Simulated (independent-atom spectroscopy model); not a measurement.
X-ray reflectivity of Nb / SrTiO₃

Model calculation of the specular X-ray reflectivity by Parratt recursion with Névot-Croce roughness and Henke factors; no beam divergence or background; θ is the grazing angle of incidence, not 2θ. Photon energy 17479.3 eV; layers from the top.

```csv
layer,density (g/cm³),thickness (nm),roughness of its top (nm)
Nb,7.99,3.33,0.8
SrTiO₃,5.12,substrate,0.66
```

```csv
θ (°),log₁₀ R
0.1,-0.02
0.15,-0.37
0.2,-1.11
0.25,-1.55
0.3,-1.94
0.35,-2.32
0.4,-2.71
0.45,-3.14
0.5,-3.61
0.55,-4.15
0.6,-4.72
0.65,-5.09
0.7,-5.15
0.75,-5.18
0.8,-5.29
0.85,-5.47
0.9,-5.72
0.95,-6.02
1,-6.40
1.05,-6.85
1.1,-7.40
1.15,-8.11
```

The reflectivity stays below one half from 0.15° on. Away from its ends the grid shows no minima deeper than 0.02 in log₁₀ R, and log₁₀ R is -8.1 at 1.15°.
